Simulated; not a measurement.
Here is the system:

BaO:
```yaml
crystal:
  lattice:
    - [0.00000, 2.77184, 2.77184]
    - [2.77184, 0.00000, 2.77184]
    - [2.77184, 2.77184, 0.00000]
  atoms:
    - { symbol: Ba, position: [0.00000, 0.00000, 0.00000] }
    - { symbol: O, position: [0.50000, 0.50000, 0.50000] }
```

This is the r²SCAN-relaxed structure.

Question: All from DFT-r²SCAN with PAW potentials, unless another level is named. Give the static dielectric constant ε0 (ions relaxed, cell fixed).

Answer: 59.7.

Question: And the electronic dielectric constant ε∞ (DFPT)?

Answer: 3.88.

Question: Next, the Bader charges?

Answer: Ba +1.48, O -1.48 e.

Question: Give the Born charges (a third of the trace).

Answer: Ba +2.71, O -2.71 e.

Space group Fm-3m (rock salt). The r²SCAN relaxation kept the symmetry of its start. Spin–orbit coupling is left out wherever it is not named.

Potentials: the earlier of the program's two PAW sets. The files were generated under PBE; for other functionals the program regenerates the frozen cores, and for LDA and PBEsol the local potential too.
